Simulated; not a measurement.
Input file for the program:

Input:
```yaml
crystal:
  lattice:
    - [3.0803222954, 0.0, 0.0]
    - [0.0, 3.0803222954, 0.0]
    - [0.0, 0.0, 3.0803222954]
  atoms:
    - { symbol: Os, position: [0.0, 0.0, 0.0] }
    - { symbol: Ti, position: [0.5, 0.5, 0.5] }
kpoints:
  mp_grid: { grid: [13, 13, 13] }
  band_path:
    path:
      - [[0.0, 0.0, 0.0], [0.0, 0.5, 0.0], [0.5, 0.5, 0.0], [0.0, 0.0, 0.0], [0.5, 0.5, 0.5], [0.0, 0.5, 0.0]]  # Γ-X-M-Γ-R-X
      - [[0.5, 0.5, 0.5], [0.5, 0.5, 0.0]]  # R-M
    npoints: 18
hamiltonian:
  xc: r2scan
  pseudopotentials: { kind: paw }
scf:
  n_extra_bands: 8
  convergence: { dr2_threshold: 0.0000000001 }
  occupations: { method: gaussian, width: 0.1 }
checkpoint: { write: metal.run }
output:
  forces: true
  stress: true
  eigenvalues: true
  cutoff_correction: 700 eV
  dos:
    e_range: [-15.0, 12.0]
    de: 0.05
    nscf_kmesh: { grid: [20, 20, 20] }
    projected: { site_lists: { cell: [Os, Ti] } }
```

Output (shortened):

```
Pseudopotential: Os, paw, valence charge 16
Pseudopotential: Ti, paw, valence charge 12
Functional definition: r2SCAN
Crystal: 2 atoms, lattice volume = 29.227 Å³
Basis set: ecut = 500 eV, 739 PW (Γ), exchange–correlation on 96×96×96 points (64 copies of the dense FFT grid, shifted against one another)
Bands: 22, of which v1, the nominal top of the filled ones, is band 14 counted from 1 (13 counted from 0)
Symmetry: 48 space group operations
Space group: Pm-3m (ITA 221), of the structure as read, at distance tolerance 3.1e-5 Å
k-points: 84 of 2197
SCF iter   1: F=—  HF=-13903.650582 eV  |F-HF|=—  |Δ(HF+E_count)|=         —  Δρ=3.40e-2  dr2=5.48e-1  dr2_τ=8.34e-2  ethr=1.77e-3  ⟨swp⟩=4.8  Hψ=7307  notcnv=0
preconditioner: auto → none
SCF iter   2: F=—  HF=-13903.634608 eV  |F-HF|=—  |Δ(HF+E_count)|=   1.60e-2  Δρ=1.58e-2  dr2=9.95e-2  dr2_τ=5.18e-2  ethr=1.77e-3  ⟨swp⟩=2.0  Hψ=2991  notcnv=0  defer=196
SCF iter   3: F=—  HF=-13903.629705 eV  |F-HF|=—  |Δ(HF+E_count)|=   4.90e-3  Δρ=3.66e-3  dr2=9.92e-4  dr2_τ=2.23e-4  ethr=3.55e-4  ⟨swp⟩=2.0  Hψ=2161  notcnv=0  defer=196
SCF iter   4: F=—  HF=-13903.631287 eV  |F-HF|=—  |Δ(HF+E_count)|=   1.58e-3  Δρ=1.76e-3  dr2=1.74e-3  dr2_τ=1.56e-4  ethr=3.54e-6  ⟨swp⟩=2.0  Hψ=2799  notcnv=0  defer=196
SCF iter   5: F=—  HF=-13903.631071 eV  |F-HF|=—  |Δ(HF+E_count)|=   2.16e-4  Δρ=1.70e-4  dr2=1.23e-5  dr2_τ=7.26e-7  ethr=3.54e-6  ⟨swp⟩=1.5  Hψ=1790  notcnv=0  defer=196
SCF iter   6: F=—  HF=-13903.631080 eV  |F-HF|=—  |Δ(HF+E_count)|=   9.22e-6  Δρ=1.64e-4  dr2=1.31e-5  dr2_τ=8.07e-7  ethr=4.38e-8  ⟨swp⟩=2.1  Hψ=2212  notcnv=0  defer=196
SCF iter   7: F=—  HF=-13903.631080 eV  |F-HF|=—  |Δ(HF+E_count)|=   2.88e-8  Δρ=6.37e-6  dr2=1.18e-8  dr2_τ=1.87e-9  ethr=4.38e-8  ⟨swp⟩=1.2  Hψ=1688  notcnv=0  defer=196
SCF iter   8: F=—  HF=-13903.631070 eV  |F-HF|=—  |Δ(HF+E_count)|=   9.95e-6  Δρ=2.01e-6  dr2=1.52e-9  dr2_τ=2.20e-10  ethr=4.23e-11  ⟨swp⟩=2.4  Hψ=2526  notcnv=0  defer=196
SCF iter   9: F=-13903.631070 eV  HF=-13903.631070 eV  |F-HF|=3.64e-12  |Δ(HF+E_count)|=  1.91e-10  Δρ=1.70e-7  dr2=4.89e-12  dr2_τ=1.67e-12  ethr=1.00e-12  ⟨swp⟩=7.0  Hψ=7352  notcnv=0
SCF 1 converged in 9 iterations: F = -13903.631070 eV  dr2 = 4.89e-12
NSCF: frozen V_eff on 110 k-points
NSCF: frozen V_eff on 286 k-points
SCF converged after 9 iterations
Free energy (F): -13903.631070 eV
Harris-Foulkes:  -13903.631070 eV  (|F-HF|=3.64e-12)
Internal energy: -13903.629749 eV  (E = F + TS)
E sigma→0 (E₀):  -13903.630410 eV
Entropy (-TS):   -0.001321 eV (-0.661 meV/atom)
Estimated correction to a cutoff of 700 eV: -0.005379 eV
Fermi energy:    20.256185 eV
--- Per-component energies (eV) ---
  E_band       = -255.026908
  E_kinetic    = 837.470690
  E_local      = -1579.577257  (includes V_loc(G=0)·N_el)
  E_nonlocal   = 3.817315
  E_hartree    = 650.222414
  E_xc         = -347.347368
  E_vxc        = -449.070576  (∫ρ·V_xc dr)
  E_paw        = -10095.087818  (= ΣΔE_a)
  E_vpaw       = -395.719023  (= ΣTr[D̂ρ^β])
  E_aug_tail   = -0.000097  (compensation charges beyond the density's cutoff)
  E_vtau       = 27.607179  (kinetic-family band-sum trace: ∫τ·v_τ [+ j·A + Jᵃ·Aᵃ] dr)
  E_ewald      = -3372.489159
  E_core_change = -0.638470  (= ΣΔE_core)
  E_smearing   = -0.001321  (= −TS)
  E_closure    = 0.000000  (closes the sum)
  Σ components = -13903.631070   (vs F -13903.631070, Δ=0.00e0)
  [band-id]    e_kinetic+e_local+e_nonlocal+2·e_hartree+e_vxc+e_vpaw+e_augmentation_tail+e_vtau = -255.026940   (vs E_band -255.026908, Δ=-3.21e-5)
--- Forces (eV/Å), atoms counted from 1 ---
  atom   1  Os     0.00000000     0.00000000     0.00000000
  atom   2  Ti     0.00000000     0.00000000     0.00000000
  max |Σ_I F_I| component: 0.0 eV/Å
--- Stress (GPa, compression-positive) ---
       -0.000681       0.000000       0.000000
        0.000000      -0.000681       0.000000
        0.000000       0.000000      -0.000681
  P = ⅓ Tr σ = -0.0007 GPa (-0.007 kbar)
--- Band table (eV; the first three rows and the last of 84) ---
  k-point 0: bands = ["-67.6477", "-39.1593", "-26.4054", "-26.4054", "-26.4054", "-14.2334", "-14.2334", "-14.2334", "11.2431", "14.8018", "14.8018", "18.8194", "18.8194", "18.8194", "22.3473", "22.3473", "24.0482", "24.0482", "24.0482", "29.5454", "29.5454", "29.5454"]
  k-point 1: bands = ["-67.6473", "-39.1583", "-26.4142", "-26.4042", "-26.4042", "-14.2487", "-14.2336", "-14.2336", "11.3791", "14.8667", "14.9025", "18.7912", "18.7912", "18.8680", "22.2085", "22.3949", "23.7545", "23.7545", "23.9686", "29.0703", "29.9943", "29.9943"]
  k-point 2: bands = ["-67.6463", "-39.1556", "-26.4386", "-26.4010", "-26.4010", "-14.2908", "-14.2342", "-14.2342", "11.7731", "15.0577", "15.1881", "18.7166", "18.7166", "19.0102", "21.8166", "22.5252", "23.0890", "23.0890", "23.7412", "27.9210", "31.1193", "31.1193"]
  k-point 83: bands = ["-67.6284", "-39.0947", "-26.5349", "-26.5343", "-26.5343", "-14.4376", "-14.4376", "-14.4355", "16.2171", "16.2935", "16.2935", "18.5093", "18.5706", "18.5706", "21.8304", "21.8304", "23.4885", "23.4885", "27.4925", "29.9287", "30.1960", "30.1960"]
```

Cost: roughly 23 core-seconds on shared cores.

The workflow started from an entry of the Crystallography Open Database (COD). Its standing as an ambient phase is unchecked. The cell was relaxed with r²SCAN under the symmetry of its start; whether a distortion lowers the energy is not shown. The run is not spin-polarised. Spin–orbit coupling is left out wherever it is not named.

Potentials: the later of the program's two PAW sets.

The program is a plane-wave DFT code.
